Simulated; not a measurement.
A plane-wave DFT run (scalar-relativistic PAW potentials unless the input names others): input and command.

```yaml
crystal:
  lattice:
    - [3.3689283979, -4.7530024831, 0.0]
    - [1.6802353896, 2.3734327046, 0.0]
    - [0.0, 0.0, 4.7477771865]
  atoms:
    - { symbol: Ta, position: [0.0, 0.5, 0.2500608716] }
    - { symbol: Ta, position: [0.5, 0.5, 0.2666945449] }
    - { symbol: Ta, position: [0.2412762768, -0.0097947936, 0.7416544373] }
    - { symbol: Ta, position: [0.7587237232, 0.0097947936, 0.7416544373] }
    - { symbol: H, position: [0.5, 0.0, -6.4291e-05] }
basis:
  ecutwfc: 420
kpoints:
  mp_grid: { grid: [6, 12, 6] }
hamiltonian:
  xc: rpbe
scf:
  occupations: { method: gaussian, width: 0.1 }
output:
  forces: true
  eigenvalues: true
  stress: true
```

```bash
dft run input.yaml --threads 2 --pin off --max-ram 5120MiB --backend cpu --events-out ev --progress --plain --runs-dir out
```

Abridged log:
```
Basis set: ecut = 420 eV, 1489 PW (Γ), exchange–correlation on 80×40×64 points (8 copies of the dense FFT grid, shifted against one another)
Bands: 32, of which v1, the nominal top of the filled ones, is band 27 counted from 1 (26 counted from 0)
Symmetry: 2 space group operations
k-points: 152 of 432 (time reversal used)
SCF iter   1: F=—  HF=-39795.527404 eV  |F-HF|=—  |Δ(HF+E_count)|=         —  Δρ=4.31e-3  dr2=1.15e-2  ethr=1.77e-3  ⟨swp⟩=4.3  Hψ=19239  notcnv=0
SCF iter   2: F=—  HF=-39795.527132 eV  |F-HF|=—  |Δ(HF+E_count)|=   2.72e-4  Δρ=2.59e-3  dr2=4.06e-3  ethr=2.17e-5  ⟨swp⟩=1.0  Hψ=6158  notcnv=0  defer=1
SCF iter   3: F=—  HF=-39795.527213 eV  |F-HF|=—  |Δ(HF+E_count)|=   8.06e-5  Δρ=5.85e-4  dr2=4.86e-4  ethr=7.66e-6  ⟨swp⟩=2.4  Hψ=6944  notcnv=0  defer=1
SCF iter   4: F=—  HF=-39795.527156 eV  |F-HF|=—  |Δ(HF+E_count)|=   5.72e-5  Δρ=1.67e-4  dr2=1.73e-5  ethr=9.17e-7  ⟨swp⟩=2.0  Hψ=5921  notcnv=0  defer=1
SCF iter   5: F=—  HF=-39795.527150 eV  |F-HF|=—  |Δ(HF+E_count)|=   5.63e-6  Δρ=2.72e-5  dr2=6.78e-7  ethr=3.27e-8  ⟨swp⟩=2.0  Hψ=6326  notcnv=0  defer=1
SCF iter   6: F=—  HF=-39795.527150 eV  |F-HF|=—  |Δ(HF+E_count)|=   5.35e-8  Δρ=9.20e-6  dr2=1.34e-7  ethr=1.89e-10  ⟨swp⟩=8.1  Hψ=21824  notcnv=0
SCF iter   7: F=-39795.527150 eV  HF=-39795.527150 eV  |F-HF|=2.23e-9  |Δ(HF+E_count)|=   1.24e-8  Δρ=2.79e-6  dr2=5.92e-9  ethr=1.89e-10  ⟨swp⟩=4.0  Hψ=15132  notcnv=0
SCF 1 converged in 7 iterations: F = -39795.527150 eV  dr2 = 5.92e-9
SCF converged after 7 iterations
Free energy (F): -39795.527150 eV
Harris-Foulkes:  -39795.527150 eV  (|F-HF|=2.23e-9)
Internal energy: -39795.504708 eV  (E = F + TS)
E sigma→0 (E₀):  -39795.515929 eV
Entropy (-TS):   -0.022442 eV (-4.488 meV/atom)
Fermi energy:    17.932803 eV
--- Forces (eV/Å), atoms counted from 1 ---
  atom   1  Ta     0.00000000     0.00000000    -0.01312737
  atom   2  Ta     0.00000000     0.00000000    -0.01863734
  atom   3  Ta     0.01033964    -0.00777650     0.01589178
  atom   4  Ta    -0.01033964     0.00777650     0.01589178
  atom   5  H      0.00000000     0.00000000    -0.00002839
--- Stress (GPa, compression-positive) ---
        3.289042       0.030633       0.000000
        0.030633       3.263470       0.000000
        0.000000       0.000000       3.290753
  P = ⅓ Tr σ = 3.2811 GPa (32.811 kbar)
```

Apart from outputs, empty bands and the relaxation, which only the reference makes, the input differs from a reference run on usual settings in hamiltonian.xc: "pbe" → "rpbe". The reference, at the same geometry, ended its own course with pressure -0.03 GPa, largest force 0.003 eV/Å, no gap on the mesh. This run converged in 7 SCF iterations with a total energy on another zero, pressure 3.28 GPa, largest force 0.020 eV/Å, no gap on the mesh.

The run took 18 s on 2 threads of Arm Neoverse V1, with other jobs on the host, peak memory 0.5 GiB.